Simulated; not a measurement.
Consider the following.

Zr₃N₄ (space group R-3m)

```
CELL_PARAMETERS angstrom
      1.70826     0.98626     8.33529
     -1.70826     0.98626     8.33529
      0.00000    -1.97252     8.33529
ATOMIC_POSITIONS crystal
  Zr 0.22234 0.22234 0.22234
  Zr 0.77766 0.77766 0.77766
  Zr 0.00000 0.00000 0.00000
  N  0.62160 0.62160 0.62160
  N  0.37840 0.37840 0.37840
  N  0.86778 0.86778 0.86778
  N  0.13222 0.13222 0.13222
```

The volume is varied about the relaxed value V₀ at fixed cell shape. The atoms relax within the cell's symmetry.

Level of theory: PBEsol (plane waves to 420 eV, PAW, scalar-relativistic). k mesh 11×11×11 (Γ-centred), Fermi-Dirac smearing 0.05 eV. The energy includes the smearing's −TS. Compression counts positive. With the shape held, the modulus is that of even scaling; a crystal free to change shape is softer. This structure of Zr3N4 comes from the Materials Project and wasn't matched to a measured cell, so whether it has been observed is unchecked; the measured ambient cells at hand have space group No. 220. Zr3N4 is run without spin polarisation. Zr3N4 was relaxed with its symmetry unable to fall. The zero of ΔE is the relaxed starting cell.

The scan covers V/V₀ from 0.940 to 1.060 in 11 points.

### Question
What pressure does the cell carry at V/V₀ = 0.940?

### Answer
15.6 GPa.

### Question
What is ΔE at V/V₀ = 0.940?

### Answer
33.3 meV/atom.

### Question
What is ΔE at V/V₀ = 1.060?

### Answer
27.0 meV/atom.

(Under strain, the slope of the energy per volume gives the stress and its curvature an elastic modulus.)
